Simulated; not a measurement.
A run. Input:

Input:
```yaml
crystal:
  lattice:
    - [3.7229115026, 0.0, 0.0]
    - [0.0, 3.7229115026, 0.0]
    - [0.0, 0.0, 3.7229115026]
  atoms:
    - { symbol: Re, position: [0.0, 0.0, 0.0] }
    - { symbol: O, position: [0.5, 0.0, 0.0] }
    - { symbol: O, position: [0.0, 0.5, 0.0] }
    - { symbol: O, position: [0.0, 0.0, 0.5] }
kpoints:
  mp_grid: { grid: [23, 23, 23] }
hamiltonian:
  xc: lda
  pseudopotentials: { kind: paw }
scf:
  occupations: { method: fermi_dirac, width: 0.1 }
elastic: { mode: relaxed_ion, stencil: two_point, amplitude: 0.005, f_tol: 0.0005 }
```

Output (shortened):

```
Pseudopotential: Re, paw, valence charge 15
Pseudopotential: O, paw, valence charge 6
Functional definition: SPW92
Crystal: 4 atoms, lattice volume = 51.600 Å³
Basis set: ecut = 420 eV, 1021 PW (Γ)
Bands: 21, of which v1, the nominal top of the filled ones, is band 17 counted from 1 (16 counted from 0)
Symmetry: 48 space group operations
Space group: Pm-3m (ITA 221), of the structure as read, at distance tolerance 3.7e-5 Å
k-points: 364 of 12167
SCF iter   1: F=—  HF=-12272.777621 eV  |F-HF|=—  |Δ(HF+E_count)|=         —  Δρ=2.18e-2  dr2=2.48e-1  ethr=1.77e-3  ⟨swp⟩=5.6  Hψ=35250  notcnv=0
preconditioner: auto → LDOS
SCF iter   2: F=—  HF=-12272.749361 eV  |F-HF|=—  |Δ(HF+E_count)|=   2.83e-2  Δρ=1.65e-2  dr2=9.84e-2  ethr=7.52e-4  ⟨swp⟩=2.2  Hψ=15944  notcnv=0  defer=5
SCF iter   3: F=—  HF=-12272.725002 eV  |F-HF|=—  |Δ(HF+E_count)|=   2.44e-2  Δρ=1.25e-3  dr2=6.22e-4  ethr=2.98e-4  ⟨swp⟩=2.0  Hψ=13215  notcnv=0  defer=5
SCF iter   4: F=—  HF=-12272.724860 eV  |F-HF|=—  |Δ(HF+E_count)|=   1.42e-4  Δρ=1.09e-4  dr2=4.83e-6  ethr=1.88e-6  ⟨swp⟩=2.0  Hψ=12091  notcnv=0  defer=5
SCF iter   5: F=—  HF=-12272.724860 eV  |F-HF|=—  |Δ(HF+E_count)|=   9.71e-8  Δρ=1.17e-5  dr2=1.22e-8  ethr=1.47e-8  ⟨swp⟩=2.6  Hψ=12733  notcnv=0  defer=5
SCF iter   6: F=—  HF=-12272.724858 eV  |F-HF|=—  |Δ(HF+E_count)|=   1.53e-6  Δρ=1.10e-6  dr2=5.13e-10  ethr=3.69e-11  ⟨swp⟩=2.1  Hψ=13751  notcnv=0  defer=5
SCF iter   7: F=—  HF=-12272.724858 eV  |F-HF|=—  |Δ(HF+E_count)|=  5.46e-12  Δρ=9.80e-8  dr2=3.74e-12  ethr=1.55e-12  ⟨swp⟩=2.6  Hψ=12923  notcnv=0  defer=5
SCF iter   8: F=-12272.724858 eV  HF=-12272.724858 eV  |F-HF|=5.46e-12  |Δ(HF+E_count)|=    0.00e0  Δρ=3.92e-9  dr2=2.99e-15  ethr=1.00e-12  ⟨swp⟩=5.1  Hψ=30018  notcnv=0
SCF 1 converged in 8 iterations: F = -12272.724858 eV  dr2 = 2.99e-15
Crystal: 4 atoms, lattice volume = 51.342 Å³
Symmetry: 16 space group operations
k-points: 936 of 12167
iter 1 solved again at ethr=3.00e-6 eV; its pass at ethr=3.10e-3 eV (dr2=9.90e-4 eV) is discarded
SCF iter   1: F=—  HF=-12272.722089 eV  |F-HF|=—  |Δ(HF+E_count)|=         —  Δρ=1.62e-3  dr2=8.60e-4  ethr=3.00e-6  ⟨swp⟩=2.0  Hψ=108545  notcnv=0  defer=8
preconditioner: auto → LDOS
SCF iter   2: F=—  HF=-12272.721994 eV  |F-HF|=—  |Δ(HF+E_count)|=   9.52e-5  Δρ=1.37e-3  dr2=6.67e-4  ethr=2.61e-6  ⟨swp⟩=2.0  Hψ=31071  notcnv=0  defer=8
SCF iter   3: F=—  HF=-12272.721822 eV  |F-HF|=—  |Δ(HF+E_count)|=   1.72e-4  Δρ=1.08e-4  dr2=4.37e-6  ethr=2.02e-6  ⟨swp⟩=2.0  Hψ=29905  notcnv=0  defer=8
SCF iter   4: F=—  HF=-12272.721821 eV  |F-HF|=—  |Δ(HF+E_count)|=   1.25e-6  Δρ=2.50e-5  dr2=2.12e-7  ethr=1.32e-8  ⟨swp⟩=2.0  Hψ=30014  notcnv=0  defer=8
SCF iter   5: F=—  HF=-12272.721819 eV  |F-HF|=—  |Δ(HF+E_count)|=   1.79e-6  Δρ=5.29e-6  dr2=9.23e-9  ethr=6.41e-10  ⟨swp⟩=2.0  Hψ=30410  notcnv=0  defer=8
SCF iter   6: F=—  HF=-12272.721819 eV  |F-HF|=—  |Δ(HF+E_count)|=  1.22e-10  Δρ=7.03e-7  dr2=1.56e-10  ethr=2.80e-11  ⟨swp⟩=2.5  Hψ=30236  notcnv=0  defer=8
SCF iter   7: F=—  HF=-12272.721819 eV  |F-HF|=—  |Δ(HF+E_count)|=  1.09e-11  Δρ=8.00e-8  dr2=1.49e-12  ethr=4.73e-13 (applied; sched 1.00e-12)  ⟨swp⟩=2.7  Hψ=34739  notcnv=0  defer=8
SCF iter   8: F=-12272.721819 eV  HF=-12272.721819 eV  |F-HF|=7.28e-12  |Δ(HF+E_count)|=  3.64e-12  Δρ=1.20e-8  dr2=3.95e-14  ethr=1.00e-12  ⟨swp⟩=4.8  Hψ=72463  notcnv=0
SCF 2 converged in 8 iterations: F = -12272.721819 eV  dr2 = 3.95e-14
Crystal: 4 atoms, lattice volume = 51.858 Å³
iter 1 solved again at ethr=2.41e-9 eV; its pass at ethr=3.10e-3 eV (dr2=7.95e-7 eV) is discarded
SCF iter   1: F=—  HF=-12272.722193 eV  |F-HF|=—  |Δ(HF+E_count)|=         —  Δρ=1.66e-4  dr2=7.30e-7  ethr=2.41e-9  ⟨swp⟩=3.1  Hψ=114616  notcnv=0  defer=8
preconditioner: auto → LDOS
SCF iter   2: F=—  HF=-12272.722216 eV  |F-HF|=—  |Δ(HF+E_count)|=   2.30e-5  Δρ=3.16e-5  dr2=3.85e-7  ethr=2.21e-9  ⟨swp⟩=2.0  Hψ=30497  notcnv=0  defer=8
SCF iter   3: F=—  HF=-12272.722216 eV  |F-HF|=—  |Δ(HF+E_count)|=   1.37e-7  Δρ=1.09e-5  dr2=2.47e-8  ethr=1.17e-9  ⟨swp⟩=2.0  Hψ=29732  notcnv=0  defer=8
SCF iter   4: F=—  HF=-12272.722216 eV  |F-HF|=—  |Δ(HF+E_count)|=   4.64e-8  Δρ=1.81e-6  dr2=5.29e-10  ethr=7.49e-11  ⟨swp⟩=2.1  Hψ=25926  notcnv=0  defer=8
SCF iter   5: F=—  HF=-12272.722216 eV  |F-HF|=—  |Δ(HF+E_count)|=   1.44e-9  Δρ=2.20e-7  dr2=1.13e-11  ethr=1.60e-12  ⟨swp⟩=2.0  Hψ=30067  notcnv=0  defer=8
SCF iter   6: F=—  HF=-12272.722216 eV  |F-HF|=—  |Δ(HF+E_count)|=  1.64e-11  Δρ=2.58e-8  dr2=1.07e-13  ethr=3.41e-14 (applied; sched 1.00e-12)  ⟨swp⟩=2.2  Hψ=29876  notcnv=0  defer=8
SCF iter   7: F=-12272.722216 eV  HF=-12272.722216 eV  |F-HF|=7.28e-12  |Δ(HF+E_count)|=  3.64e-12  Δρ=2.99e-9  dr2=1.67e-15  ethr=1.00e-12  ⟨swp⟩=4.0  Hψ=65487  notcnv=0
SCF 3 converged in 7 iterations: F = -12272.722216 eV  dr2 = 1.67e-15
Crystal: 4 atoms, lattice volume = 51.599 Å³
Symmetry: 8 space group operations
k-points: 1728 of 12167
iter 1 solved again at ethr=6.15e-8 eV; its pass at ethr=3.10e-3 eV (dr2=2.03e-5 eV) is discarded
SCF iter   1: F=—  HF=-12272.724565 eV  |F-HF|=—  |Δ(HF+E_count)|=         —  Δρ=2.87e-4  dr2=7.87e-6  ethr=6.15e-8  ⟨swp⟩=3.0  Hψ=218831  notcnv=0  defer=16
preconditioner: auto → LDOS
SCF iter   2: F=—  HF=-12272.724578 eV  |F-HF|=—  |Δ(HF+E_count)|=   1.27e-5  Δρ=2.07e-5  dr2=6.95e-8  ethr=2.38e-8  ⟨swp⟩=1.0  Hψ=36272  notcnv=0  defer=16
SCF iter   3: F=—  HF=-12272.724576 eV  |F-HF|=—  |Δ(HF+E_count)|=   1.13e-6  Δρ=5.99e-6  dr2=8.46e-9  ethr=2.10e-10  ⟨swp⟩=2.0  Hψ=63802  notcnv=0  defer=16
SCF iter   4: F=—  HF=-12272.724576 eV  |F-HF|=—  |Δ(HF+E_count)|=   4.28e-9  Δρ=7.69e-7  dr2=8.93e-11  ethr=2.56e-11  ⟨swp⟩=2.3  Hψ=57753  notcnv=0  defer=16
SCF iter   5: F=—  HF=-12272.724576 eV  |F-HF|=—  |Δ(HF+E_count)|=  4.37e-11  Δρ=1.10e-7  dr2=2.90e-12  ethr=2.71e-13 (applied; sched 1.00e-12)  ⟨swp⟩=2.1  Hψ=61961  notcnv=0  defer=16
SCF iter   6: F=—  HF=-12272.724576 eV  |F-HF|=—  |Δ(HF+E_count)|=  3.64e-12  Δρ=4.02e-8  dr2=6.12e-13  ethr=1.00e-12  ⟨swp⟩=5.0  Hψ=142873  notcnv=0
SCF iter   7: F=-12272.724576 eV  HF=-12272.724576 eV  |F-HF|=1.82e-12  |Δ(HF+E_count)|=    0.00e0  Δρ=5.55e-9  dr2=1.04e-14  ethr=1.00e-12  ⟨swp⟩=2.8  Hψ=135960  notcnv=0
SCF 4 converged in 7 iterations: F = -12272.724576 eV  dr2 = 1.04e-14
Crystal: 4 atoms, lattice volume = 51.599 Å³
iter 1 solved again at ethr=4.31e-10 eV; its pass at ethr=3.10e-3 eV (dr2=1.42e-7 eV) is discarded
SCF iter   1: F=—  HF=-12272.724565 eV  |F-HF|=—  |Δ(HF+E_count)|=         —  Δρ=1.13e-4  dr2=1.39e-7  ethr=4.31e-10  ⟨swp⟩=3.0  Hψ=210719  notcnv=0  defer=16
preconditioner: auto → LDOS
SCF iter   2: F=—  HF=-12272.724576 eV  |F-HF|=—  |Δ(HF+E_count)|=   1.12e-5  Δρ=8.45e-7  dr2=1.65e-10  ethr=4.21e-10  ⟨swp⟩=1.0  Hψ=36272  notcnv=0  defer=16
SCF iter   3: F=—  HF=-12272.724576 eV  |F-HF|=—  |Δ(HF+E_count)|=  8.37e-11  Δρ=6.43e-7  dr2=1.30e-10  ethr=5.01e-13 (applied; sched 1.00e-12)  ⟨swp⟩=2.0  Hψ=65650  notcnv=0  defer=16
SCF iter   4: F=—  HF=-12272.724576 eV  |F-HF|=—  |Δ(HF+E_count)|=  4.55e-11  Δρ=2.30e-7  dr2=1.43e-11  ethr=3.93e-13 (applied; sched 1.00e-12)  ⟨swp⟩=2.2  Hψ=51804  notcnv=0  defer=16
SCF iter   5: F=—  HF=-12272.724576 eV  |F-HF|=—  |Δ(HF+E_count)|=  5.46e-12  Δρ=5.68e-8  dr2=8.92e-13  ethr=4.34e-14 (applied; sched 1.00e-12)  ⟨swp⟩=2.2  Hψ=54111  notcnv=0  defer=16
SCF iter   6: F=-12272.724576 eV  HF=-12272.724576 eV  |F-HF|=3.64e-12  |Δ(HF+E_count)|=  5.46e-12  Δρ=9.70e-9  dr2=2.54e-14  ethr=1.00e-12  ⟨swp⟩=4.9  Hψ=128468  notcnv=0
SCF 5 converged in 6 iterations: F = -12272.724576 eV  dr2 = 2.54e-14
SCF converged after 8 iterations
Free energy (F): -12272.724858 eV
Harris-Foulkes:  -12272.724858 eV  (|F-HF|=5.46e-12)
Internal energy: -12272.696205 eV  (E = F + TS)
E sigma→0 (E₀):  -12272.710532 eV
Entropy (-TS):   -0.028653 eV (-7.163 meV/atom)
Fermi energy:    8.192636 eV
--- Per-component energies (eV) ---
  E_band       = -370.559352
  E_kinetic    = 1061.347614
  E_local      = -3019.233958  (includes V_loc(G=0)·N_el)
  E_nonlocal   = 200.428753
  E_hartree    = 1112.059146
  E_xc         = -615.047500
  E_vxc        = -579.837330  (∫ρ·V_xc dr)
  E_paw        = -8842.139829  (= ΣΔE_a)
  E_vpaw       = -257.390322  (= ΣTr[D̂ρ^β])
  E_aug_tail   = 0.007599  (compensation charges beyond the density's cutoff)
  E_ewald      = -2170.727871
  E_core_change = 0.609841  (= ΣΔE_core)
  E_smearing   = -0.028653  (= −TS)
  E_closure    =  0.000000  (closes the sum)
  Σ components = -12272.724858   (vs F -12272.724858, Δ=0.00e0)
  [band-id]    e_kinetic+e_local+e_nonlocal+2·e_hartree+e_vxc+e_vpaw+e_augmentation_tail = -370.559352   (vs E_band -370.559352, Δ=3.65e-7)
--- Forces (eV/Å), atoms counted from 1 ---
  atom   1  Re     0.00000000     0.00000000     0.00000000
  atom   2  O      0.00000000     0.00000000     0.00000000
  atom   3  O      0.00000000     0.00000000     0.00000000
  atom   4  O      0.00000000     0.00000000     0.00000000
  max |Σ_I F_I| component: 0.0 eV/Å
--- Stress (GPa, compression-positive) ---
        0.093334       0.000000       0.000000
        0.000000       0.093334       0.000000
        0.000000       0.000000       0.093334
  P = ⅓ Tr σ = 0.0933 GPa (0.933 kbar)
--- Band table (eV; the first three rows and the last of 364) ---
  k-point 0: bands = ["-74.2079", "-36.0933", "-36.0933", "-36.0933", "-12.1342", "-11.2011", "-11.2011", "3.0142", "3.0142", "3.0142", "5.2039", "5.2039", "5.2039", "5.3242", "5.3242", "5.3242", "6.0858", "6.0858", "6.0858", "11.3340", "11.3340"]
  k-point 1: bands = ["-74.2079", "-36.0942", "-36.0932", "-36.0932", "-12.1228", "-11.2006", "-11.1876", "2.9452", "3.0094", "3.0094", "5.0567", "5.0567", "5.1973", "5.2387", "5.2930", "5.2930", "6.0867", "6.2936", "6.2936", "11.3342", "11.4628"]
  k-point 2: bands = ["-74.2079", "-36.0971", "-36.0930", "-36.0930", "-12.0909", "-11.1992", "-11.1457", "2.7339", "2.9940", "2.9940", "4.7419", "4.7419", "5.0249", "5.1788", "5.2861", "5.2861", "6.0895", "6.7040", "6.7040", "11.3348", "11.8093"]
  k-point 363: bands = ["-74.2078", "-36.1390", "-36.1389", "-36.1389", "-9.7815", "-9.7755", "-9.7755", "-1.4396", "-1.4396", "-0.6942", "0.4562", "0.4584", "0.4584", "6.4844", "6.4844", "6.4885", "11.2999", "11.3058", "11.3058", "15.3223", "18.6647"]
--- Elastic constants: 2 strain directions × 2 members + reference (group order 48) ---
  dense FFT box of the reference and of every strained cell: 27×27×27
  strains applied: 11, 23; error gains: componentwise 1.00 (the most a stress slope's error grows in a printed constant), spectral 1.73 (1 for all six strains …
  C = ∂σ_k/∂η_j (tension-positive GPa; Voigt order 11 22 33 23 13 12):
       709.378     56.900     56.900      0.000      0.000      0.000
        56.900    709.378     56.900      0.000      0.000      0.000
        56.900     56.900    709.378      0.000      0.000      0.000
         0.000      0.000      0.000     70.479      0.000      0.000
         0.000      0.000      0.000      0.000     70.479      0.000
         0.000      0.000      0.000      0.000      0.000     70.479
  reference stress σ⁰ (GPa):     -0.093     -0.093     -0.093      0.000      0.000      0.000
  C* (energy form; C + prestress term) asymmetry max|C*_kj − C*_jk| = 3.553e-14 GPa — a small one proves nothing (zero by symmetry where the batch's group is …
  moduli (Voigt/Reuss/Hill, GPa): K = 274.39/274.39/274.39   G = 172.78/102.68/137.73   E = 353.97   ν = 0.285
  mechanically stable: yes (min eigenvalue of sym C = 70.48 GPa)
  where every solve meets its electron count the energy-path curvature estimates C_jj along a normal strain and C_jj − ¼(σ⁰_aa + σ⁰_bb) along a shear (ab), of …
  strain η (Voigt 11):  stress-route row diagonal C_11 = 709.38 GPa, energy-path curvature d²(F+E_count+ΔE)/dδ²/Ω₀ = 709.34 GPa
         δ    σ_11 (GPa)             F (eV)   n_scf  n_hpsi   n_pw
    -5.000e-3      -3.7344      -12272.7218188       8  380813   1021   relax 0 steps, max|allowed force component| 0.0 eV/Å
     5.000e-3       3.3593      -12272.7222163       7  339619   1030   relax 0 steps, max|allowed force component| 0.0 eV/Å
  strain η (Voigt 23):  stress-route row diagonal C_44 = 70.48 GPa, energy-path curvature d²(F+E_count+ΔE)/dδ²/Ω₀ = 70.65 GPa
         δ    σ_23 (GPa)             F (eV)   n_scf  n_hpsi   n_pw
    -5.000e-3      -0.3524      -12272.7245764       7  742300   1024   relax 0 steps, max|allowed force component| 0.0 eV/Å
     5.000e-3       0.3524      -12272.7245764       6  571860   1024   relax 0 steps, max|allowed force component| 0.0 eV/Å
```

Cost: very roughly 6 core-minutes on shared cores.

The LDA relaxation kept the symmetry of its start; of distortions, only those at the zone centre were tested. No spin polarisation was allowed. As this level gives no gap, shear constants depend on the k-mesh and smearing (Fermi–Dirac, 0.1 eV here). Scalar-relativistic: spin–orbit coupling is off unless named, which matters more the heavier the elements.

Potentials: the later of the program's two PAW sets.

The program is a plane-wave DFT code.
